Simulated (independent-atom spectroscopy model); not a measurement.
Simulated: refractive index n = 1 − δ + i β from Henke atomic scattering factors, independent atoms; the tables cover 30 eV to 30 keV.

The intended calculation: Dy₂CoTe₂S₂O₁₄, density 5.201 g/cm³, photon energy 4510.8 eV.

Q: The run returned δ = 4.295e-06 and β = 5.120e-07. What was wrong with the input?

A: The density was typed ten times too small, and δ and β scale with it. The sound input gives δ = 4.295e-05 and β = 5.120e-06. The typed input was:

```yaml
formula: Dy2CoTe2S2O14
density: 0.5201   # g/cm3
photon_energy: 4510.8   # eV
```
